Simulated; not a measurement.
According to plane-wave PAW r²SCAN+D4, O in the α-O2 structure (C2/m) relaxes to a = 4.549 Å, b = 3.438 Å, c = 4.344 Å, β = 120.2°.

The Kohn–Sham gap is 2.62 eV (smallest direct gap 2.65 eV). The magnetic state found is antiferromagnetic.

Symmetry was held in the r²SCAN+D4 relaxation, as lowered by the spin order. Magnetic state: antiferromagnetic, chosen from 5 collinear starts compared on coarse meshes (ties went to the first, and starts can fall back to one state), not a proven ground state. Textbook magnetic order: antiferromagnetic. The substance is a gas or liquid at ambient conditions; this is its low-temperature solid. Other orbital occupations within this spin state were not tried. No Hubbard U is applied.

Potentials: the earlier of the program's two PAW sets. The files were generated under PBE; for other functionals the program regenerates the frozen cores, and for LDA and PBEsol the local potential too.
